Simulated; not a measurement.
B$_{2}$Ir:
```
B2Ir
1.0
   -1.39257     1.39257     3.40930
    1.39257    -1.39257     3.40930
    1.39257     1.39257    -3.40930
Ir B
1 2
Direct
  0.00000   0.00000   0.00000
  0.31975   0.31975   0.00000
  0.68025   0.68025   0.00000
```

Relaxed with PBEsol. Special points in fractions of this cell's reciprocal vectors: Γ (0.000, 0.000, 0.000); X (0.000, 0.000, 0.500); P (0.250, 0.250, 0.250); N (0.000, 0.500, 0.000); M (0.500, 0.500, -0.500); S (0.292, 0.708, -0.292); S0 (-0.292, 0.292, 0.292); R (-0.083, 0.083, 0.500); G (0.500, 0.500, -0.083).

### Question
List the band energies nearest the Fermi level at these points for PBEsol with spin–orbit coupling (plane waves, PAW).

### Answer
In eV from the Fermi level; about four levels below and three above (degenerate sets whole), none deeper than 8.9 eV; points with the same levels are listed once.

| k | below | above |
|---|---|---|
| Γ | -3.39 -3.39 -1.93 -1.93 | 3.83 3.83 4.28 4.28 |
| X | -0.66 -0.66 -0.09 -0.09 | 2.02 2.02 2.46 2.46 |
| P | -0.57 -0.57 -0.04 -0.04 | 3.73 3.73 4.98 4.98 |
| N | -5.14 -5.14 -2.98 -2.98 | 0.20 0.20 2.86 2.86 |
| M | -1.40 -1.40 -1.12 -1.12 | 3.53 3.53 7.19 7.19 |
| S | -2.90 -2.90 -0.45 -0.45 | 3.83 3.83 4.15 4.15 |
| R | -2.16 -2.16 -0.48 -0.48 | 1.14 1.14 2.31 2.31 |

Space group I4/mmm (MoSi2 or CaC2 type). The cell is a constructed one: a structure type filled with these elements; neither database checked (COD, Materials Project) lists it. Its standing as an ambient phase is unchecked. The PBEsol relaxation kept the symmetry of its start; whether a distortion lowers the energy is not shown. No spin polarisation was allowed.

Potentials: the earlier of the program's two PAW sets. The files were generated under PBE; for other functionals the program regenerates the frozen cores, and for LDA and PBEsol the local potential too.
